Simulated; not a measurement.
Ti₃Ga in space group P6_3/mmc (No. 194; Ti on 6h, Ga on 2c), plane-wave PAW PBE, all energies at zero smearing, with the estimated change up to a 700 eV cutoff added, with one set of potentials and settings (totals compare only within such a set). Cell of 8 atoms (6 Ti, 2 Ga): -22566.625 eV.

```tsv
element	reference phase	E (eV/atom)
Ti	P6/mmm, 3 atoms in the cell	-2499.6739
Ga	Cmce, 4 atoms in the cell	-3783.0209
```

Formation energy per atom, worked out: (-22566.625 − 6×(-2499.6739) − 2×(-3783.0209))/8 = -0.317 eV/atom (-31 kJ per mol of atoms), at 0 K, without zero-point energy or fitted corrections.

The workflow started from a Materials Project entry (that database holds measured and hypothetical structures alike); the Crystallography Open Database files this formula in space group No. 194, but the cells were not matched. Its standing as an ambient phase is unchecked. The cell was relaxed with PBE under the symmetry of its start; its stability against distortions is not shown here. The run is not spin-polarised. The references are the lowest solids computed at this level, not always the standard phases.

Potentials: the later of the program's two PAW sets.
